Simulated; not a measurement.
GaAs:
```cif
data_AsGa
_chemical_formula_sum 'Ga1 As1'
_space_group_name_H-M_alt 'P 1'
_space_group_IT_number 1
_cell_length_a 3.31246
_cell_length_b 3.31246
_cell_length_c 3.31246
_cell_angle_alpha 90.000
_cell_angle_beta 90.000
_cell_angle_gamma 90.000
loop_
_space_group_symop_operation_xyz
  'x, y, z'
loop_
_atom_site_label
_atom_site_type_symbol
_atom_site_fract_x
_atom_site_fract_y
_atom_site_fract_z
_atom_site_occupancy
Ga1 Ga 0.00000 0.00000 0.00000 1
As1 As 0.50000 0.50000 0.50000 1
```

Relaxed with PBEsol.

Problem. Decompose the optical modes at the zone centre into irreducible representations, and say which are infrared and Raman allowed.

Solution. Point group m-3m: Γ_opt = T1u. Infrared: T1u. Raman: none.

Problem. Assign frequencies (DFPT, the unnamed program at the PBEsol level (PAW)).

Solution. T1u 92 cm⁻¹.

Space group Pm-3m (CsCl type). The cell is a constructed one: a structure type filled with these elements; neither database checked (COD, Materials Project) lists it. It is not the phase usual at ambient conditions (space group No. 216). The PBEsol relaxation kept the symmetry of its start. At this level the phase is mechanically unstable. As this level gives no gap, phonon frequencies hold no LO–TO term and depend on the k-mesh and smearing (Fermi–Dirac, 0.1 eV here).

Potentials: the earlier of the program's two PAW sets. The files were generated under PBE; for other functionals the program regenerates the frozen cores, and for LDA and PBEsol the local potential too.
